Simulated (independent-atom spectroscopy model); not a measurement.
## X-ray reflectivity of WSe₂ / Si

Calculated: specular X-ray reflectivity by Parratt recursion with Névot-Croce roughness and Henke factors; no beam divergence or background; θ is the grazing angle of incidence, not 2θ. Photon energy 8047.8 eV; layers from the top.

```tsv
layer	density (g/cm³)	thickness (nm)	roughness of its top (nm)
WSe₂	8.51	2.99	0.74
Si	2.33	substrate	0.99
```

| θ (°) | log₁₀ R |
| --- | --- |
| 0.1 | -0.02 |
| 0.15 | -0.03 |
| 0.2 | -0.05 |
| 0.25 | -0.41 |
| 0.3 | -0.67 |
| 0.35 | -0.87 |
| 0.4 | -1.05 |
| 0.45 | -1.21 |
| 0.5 | -1.37 |
| 0.55 | -1.52 |
| 0.6 | -1.68 |
| 0.65 | -1.83 |
| 0.7 | -1.99 |
| 0.75 | -2.15 |
| 0.8 | -2.31 |
| 0.85 | -2.48 |
| 0.9 | -2.65 |
| 0.95 | -2.83 |
| 1 | -3.02 |
| 1.05 | -3.21 |
| 1.1 | -3.40 |
| 1.15 | -3.60 |
| 1.2 | -3.81 |
| 1.25 | -4.01 |
| 1.3 | -4.22 |
| 1.35 | -4.41 |
| 1.4 | -4.59 |
| 1.45 | -4.74 |
| 1.5 | -4.88 |
| 1.55 | -4.99 |
| 1.6 | -5.09 |
| 1.65 | -5.19 |
| 1.7 | -5.28 |
| 1.75 | -5.37 |
| 1.8 | -5.47 |
| 1.85 | -5.58 |
| 1.9 | -5.69 |
| 1.95 | -5.80 |
| 2 | -5.93 |
| 2.05 | -6.06 |
| 2.1 | -6.20 |
| 2.15 | -6.34 |
| 2.2 | -6.49 |
| 2.25 | -6.64 |
| 2.3 | -6.79 |
| 2.35 | -6.95 |
| 2.4 | -7.11 |
| 2.45 | -7.27 |
| 2.5 | -7.44 |
| 2.55 | -7.60 |

The reflectivity stays below one half from 0.25° on. Away from its ends the grid shows no minima deeper than 0.02 in log₁₀ R, and log₁₀ R is -7.6 at 2.55°.
